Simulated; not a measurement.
A run. Input:

Input:
```yaml
crystal:
  lattice:
    - [-2.0265507089, 2.0265507089, 2.0265507089]
    - [2.0265507089, -2.0265507089, 2.0265507089]
    - [2.0265507089, 2.0265507089, -2.0265507089]
  atoms:
    - { symbol: Na, position: [0.0, 0.0, 0.0] }
kpoints:
  mp_grid: { grid: [14, 14, 14] }
  band_path:
    path:
      - [[0.0, 0.0, 0.0], [0.5, -0.5, 0.5], [0.0, 0.0, 0.5], [0.0, 0.0, 0.0], [0.25, 0.25, 0.25], [0.5, -0.5, 0.5]]  # Γ-H-N-Γ-P-H
      - [[0.25, 0.25, 0.25], [0.0, 0.0, 0.5]]  # P-N
    npoints: 18
basis: { xc_grid: 2 }
hamiltonian:
  xc: lda
  pseudopotentials: { paw: { folder: ./paw }, kind: paw }
scf:
  n_extra_bands: 8
  convergence: { dr2_threshold: 0.0000000001 }
  occupations: { method: gaussian, width: 0.1 }
checkpoint: { write: metal.run }
output:
  forces: true
  stress: true
  eigenvalues: true
  cutoff_correction: 700 eV
  dos:
    e_range: [-15.0, 12.0]
    de: 0.05
    nscf_kmesh: { grid: [22, 22, 22] }
    projected: { site_lists: { cell: [Na] } }
```

Output (shortened):

```
Pseudopotential: Na, paw, valence charge 9
Functional definition: SPW92
Crystal: 1 atoms, lattice volume = 33.291 Å³
Basis set: ecut = 420 eV, 627 PW (Γ), exchange–correlation on 48×48×48 points (8 copies of the dense FFT grid, shifted against one another)
Bands: 13, of which v1, the nominal top of the filled ones, is band 5 counted from 1 (4 counted from 0)
Symmetry: 48 space group operations
Space group: Im-3m (ITA 229), of the structure as read, at distance tolerance 3.2e-5 Å
k-points: 104 of 2744
SCF iter   1: F=—  HF=-1466.622664 eV  |F-HF|=—  |Δ(HF+E_count)|=         —  Δρ=9.64e-3  dr2=2.47e-2  ethr=3.10e-3  ⟨swp⟩=5.9  Hψ=7937  notcnv=0  defer=62
preconditioner: auto → Kerker (q_TF=auto, 2.194 Å⁻¹)
SCF iter   2: F=—  HF=-1466.611610 eV  |F-HF|=—  |Δ(HF+E_count)|=   1.11e-2  Δρ=3.57e-3  dr2=6.87e-3  ethr=2.74e-4  ⟨swp⟩=2.6  Hψ=2715  notcnv=0  defer=207
SCF iter   3: F=—  HF=-1466.609430 eV  |F-HF|=—  |Δ(HF+E_count)|=   2.18e-3  Δρ=1.62e-3  dr2=1.53e-3  ethr=7.63e-5  ⟨swp⟩=1.5  Hψ=1207  notcnv=0  defer=207
SCF iter   4: F=—  HF=-1466.609036 eV  |F-HF|=—  |Δ(HF+E_count)|=   3.94e-4  Δρ=1.98e-4  dr2=1.04e-5  ethr=1.71e-5  ⟨swp⟩=1.0  Hψ=1074  notcnv=0  defer=207
SCF iter   5: F=—  HF=-1466.609046 eV  |F-HF|=—  |Δ(HF+E_count)|=   9.88e-6  Δρ=2.89e-5  dr2=2.34e-7  ethr=1.15e-7  ⟨swp⟩=1.6  Hψ=1128  notcnv=0  defer=207
SCF iter   6: F=—  HF=-1466.609047 eV  |F-HF|=—  |Δ(HF+E_count)|=   7.28e-7  Δρ=7.54e-6  dr2=1.31e-8  ethr=2.60e-9  ⟨swp⟩=2.5  Hψ=1528  notcnv=0  defer=207
SCF iter   7: F=—  HF=-1466.609047 eV  |F-HF|=—  |Δ(HF+E_count)|=   2.13e-8  Δρ=9.18e-7  dr2=1.80e-10  ethr=1.46e-10  ⟨swp⟩=1.5  Hψ=1110  notcnv=0  defer=207
SCF iter   8: F=-1466.609047 eV  HF=-1466.609047 eV  |F-HF|=3.64e-12  |Δ(HF+E_count)|=  3.84e-10  Δρ=8.70e-8  dr2=1.39e-12  ethr=1.11e-12  ⟨swp⟩=9.0  Hψ=5704  notcnv=0
SCF 1 converged in 8 iterations: F = -1466.609047 eV  dr2 = 1.39e-12
NSCF: frozen V_eff on 110 k-points
NSCF: frozen V_eff on 328 k-points
SCF converged after 8 iterations
Free energy (F): -1466.609047 eV
Harris-Foulkes:  -1466.609047 eV  (|F-HF|=3.64e-12)
Internal energy: -1466.606122 eV  (E = F + TS)
E sigma→0 (E₀):  -1466.607585 eV
Entropy (-TS):   -0.002925 eV (-2.925 meV/atom)
Estimated correction to a cutoff of 700 eV: -0.000164 eV
Fermi energy:    1.943729 eV
--- Per-component energies (eV) ---
  E_band       = -237.894041
  E_kinetic    = 113.087336
  E_local      = -1565.230380  (includes V_loc(G=0)·N_el)
  E_nonlocal   = 278.929908
  E_hartree    = 540.436473
  E_xc         = -35.501657
  E_vxc        = -46.199651  (∫ρ·V_xc dr)
  E_paw        = -274.832983  (= ΣΔE_a)
  E_vpaw       = -99.354197  (= ΣTr[D̂ρ^β])
  E_aug_tail   = 0.000015  (compensation charges beyond the density's cutoff)
  E_ewald      = -523.635724
  E_core_change = 0.140890  (= ΣΔE_core)
  E_smearing   = -0.002925  (= −TS)
  E_closure    = 0.000000  (closes the sum)
  Σ components = -1466.609047   (vs F -1466.609047, Δ=0.00e0)
  [band-id]    e_kinetic+e_local+e_nonlocal+2·e_hartree+e_vxc+e_vpaw+e_augmentation_tail = -237.894023   (vs E_band -237.894041, Δ=1.84e-5)
--- Forces (eV/Å), atoms counted from 1 ---
  atom   1  Na     0.00000000     0.00000000     0.00000000
  max |Σ_I F_I| component: 0.0 eV/Å
--- Stress (GPa, compression-positive) ---
        0.000052       0.000000       0.000000
        0.000000       0.000052       0.000000
        0.000000       0.000000       0.000052
  P = ⅓ Tr σ = 0.0001 GPa (0.001 kbar)
--- Band table (eV; the first three rows and the last of 104) ---
  k-point 0: bands = ["-50.4320", "-22.9164", "-22.9164", "-22.9164", "-1.5414", "14.3103", "14.3103", "14.3103", "15.4851", "15.4851", "16.1907", "16.1907", "16.1907"]
  k-point 1: bands = ["-50.4319", "-22.9191", "-22.9173", "-22.9164", "-1.4445", "13.1329", "13.7352", "13.9836", "14.7555", "14.9166", "16.5031", "16.5386", "16.9511"]
  k-point 2: bands = ["-50.4314", "-22.9265", "-22.9197", "-22.9164", "-1.1553", "11.1723", "12.8486", "13.3844", "13.8889", "14.6387", "16.6013", "16.7308", "18.1972"]
  k-point 103: bands = ["-50.4256", "-22.9543", "-22.9543", "-22.9543", "6.7290", "6.7290", "7.1997", "7.1997", "7.1997", "10.3747", "22.4577", "22.4577", "22.4577"]
```

Cost: around 10 core-seconds (rough) on shared cores.

Symmetry was held in the LDA relaxation.

Potentials: the earlier of the program's two PAW sets. The files were generated under PBE; for other functionals the program regenerates the frozen cores, and for LDA and PBEsol the local potential too.

The program is a plane-wave DFT code.
